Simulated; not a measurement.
A: K2NiO2 (space group I4/mmm), a = 3.9166 Å, b = 3.9166 Å, c = 12.6167 Å, α = 90.00°, β = 90.00°, γ = 90.00°
B: CoPdO2 (delafossite type, space group R-3m), a = b = 2.815 Å, c = 17.632 Å, α = β = 90.00°, γ = 120.00°
C: Se (trigonal-Se type, space group P3_121), a = b = 4.0391 Å, c = 5.1208 Å, α = β = 90.00°, γ = 120.00°

Scan: energy over volume and axial ratio (atoms clamped). One method and one kind of scan serve all of them; meshes and ranges differ. All were relaxed with their symmetry unable to fall. CoPdO2 is run without spin polarisation and with no Hubbard U. CoPdO2 was placed on the delafossite prototype, which is the structure of the known metal PdCoO2. K2NiO2 is run spin-polarised and with no Hubbard U. Relaxed K2NiO2 ends ferromagnetic. Other magnetic orders were not checked, so this need not be the ground state. (This holds for the magnetic or f-shell members.)

**Question.** Order them by modulus against c/a change at fixed volume, (3/4V)·∂²E/∂(ln c/a)² (fitted) (lowest first) at the level PBEsol (plane waves to 420 eV, PAW, scalar-relativistic).

**Answer.** C (23 GPa), A (108 GPa), B (190 GPa)

(Under strain, the slope of the energy per volume gives the stress and its curvature an elastic modulus.)
